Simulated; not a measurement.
KTaO$_{3}$ (cubic perovskite, space group No. 221) under volume change, HSE06 (plane waves, PAW), scaled uniformly.

```json
[
 {"V (Å³/atom)": "11.528", "E − E(relaxed) (meV/atom)": "80.4", "P (GPa)": "24.54"},
 {"V (Å³/atom)": "11.908", "E − E(relaxed) (meV/atom)": "33.8", "P (GPa)": "15.02"},
 {"V (Å³/atom)": "12.288", "E − E(relaxed) (meV/atom)": "8.1", "P (GPa)": "6.91"},
 {"V (Å³/atom)": "12.668", "E − E(relaxed) (meV/atom)": "0.0", "P (GPa)": "0.01"},
 {"V (Å³/atom)": "13.048", "E − E(relaxed) (meV/atom)": "7.2", "P (GPa)": "-5.86"},
 {"V (Å³/atom)": "13.428", "E − E(relaxed) (meV/atom)": "27.3", "P (GPa)": "-10.87"},
 {"V (Å³/atom)": "13.808", "E − E(relaxed) (meV/atom)": "58.1", "P (GPa)": "-15.12"}
]
```

Task: What does a third-order Birch–Murnaghan fit give for V₀, B₀ and B′?

Result: V₀ = 12.67 Å³/atom, B₀ = 212 GPa, B′ = 4.3.

Space group Pm-3m (cubic perovskite). The HSE06 relaxation kept the symmetry of its start. The run is not spin-polarised. Spin–orbit coupling is left out wherever it is not named.

Potentials: the later of the program's two PAW sets.
